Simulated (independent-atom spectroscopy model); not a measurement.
## X-ray reflectivity of SnO₂ / SiO₂

Simulated: specular X-ray reflectivity by Parratt recursion with Névot-Croce roughness and Henke factors; no beam divergence or background; θ is the grazing angle of incidence, not 2θ. Photon energy 8047.8 eV; layers from the top.

| layer | density (g/cm³) | thickness (nm) | roughness of its top (nm) |
| --- | --- | --- | --- |
| SnO₂ | 6.53 | 4.7 | 0.91 |
| SiO₂ | 2.2 | substrate | 0.99 |

```
θ (°)  log₁₀ R
  0.1    -0.03
 0.15    -0.04
  0.2    -0.07
 0.25    -0.36
  0.3    -0.57
 0.35    -0.76
  0.4    -0.95
 0.45    -1.15
  0.5    -1.35
 0.55    -1.56
  0.6    -1.79
 0.65    -2.03
  0.7    -2.29
 0.75    -2.57
  0.8    -2.88
 0.85    -3.23
  0.9    -3.62
 0.95    -4.03
    1    -4.33
 1.05    -4.40
  1.1    -4.35
 1.15    -4.30
  1.2    -4.30
 1.25    -4.35
  1.3    -4.42
 1.35    -4.53
  1.4    -4.66
 1.45    -4.82
  1.5    -5.00
 1.55    -5.21
  1.6    -5.44
 1.65    -5.69
  1.7    -5.97
 1.75    -6.26
  1.8    -6.57
 1.85    -6.87
  1.9    -7.11
 1.95    -7.27
    2    -7.36
 2.05    -7.44
  2.1    -7.53
 2.15    -7.64
  2.2    -7.77
 2.25    -7.92
  2.3    -8.09
 2.35    -8.29
  2.4    -8.50
 2.45    -8.73
  2.5    -8.99
```

The reflectivity stays below one half from 0.25° on. Away from its ends the grid shows 1 minimum deeper than 0.02 in log₁₀ R, and log₁₀ R is -9.0 at 2.5°.
